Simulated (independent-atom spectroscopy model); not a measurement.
Pr₂Si₅Pt₃: electron backscattering and penetration

Material: Pr₂Si₅Pt₃, density 9.26 g/cm³ (from a DFT-relaxed cell). Monte Carlo simulation with 6000 electron tracks, free-atom Dirac elastic cross sections and the Joy-Luo stopping power; no straggling, secondaries or channelling.

Beam tilt 0° from the normal.

```tsv
beam (keV)	backscatter coefficient	mean exit energy / beam energy	depth holding 99 % of tracks (nm)	median deposition depth (nm)	radius holding 90 % of exits (nm)
3	0.39	0.72	64	18	29
20	0.42	0.76	1100	300	540
30	0.43	0.76	2000	570	1100
```

Run: 1.3 s of CPU time on 1 thread of Intel(R) Xeon(R) Processor @ 2.60GHz (shared host), peak memory 0.87 GiB.
